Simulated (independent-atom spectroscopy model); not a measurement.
Angle-resolved photoemission from 1 nm PbS on SrTiO₃

Simulated: angle-resolved photoelectron peak ratio of a uniform film on a substrate, with effective attenuation lengths from TPP-2M inelastic mean free paths (nominal band gaps) corrected for elastic scattering by the single-scattering albedo, Dirac-Hartree-Slater cross sections, magic-angle geometry in the dipole approximation. Angles are from the surface normal. Film PbS (7.33 g/cm³) on SrTiO₃ (5.12 g/cm³), photon energy 5414.7 eV, peaks Pb 3d5/2 (film) and Ti 1s (substrate).

Attenuation lengths: 4.26 nm for the film peak in the film, 0.981 nm for the substrate peak in the film and 0.856 nm in the substrate.

The ratio is R = R∞·[1 − exp(−d/(L_f cos θ))]/exp(−d/(L_s cos θ)), with L_f and L_s the first two lengths and R∞ = 7.227 the ratio of the bulk signals, which holds the third.

```tsv
emission angle (°)	film/substrate ratio
0	4.19
10	4.32
20	4.73
30	5.57
40	7.22
45	8.63
50	10.8
55	14.4
```
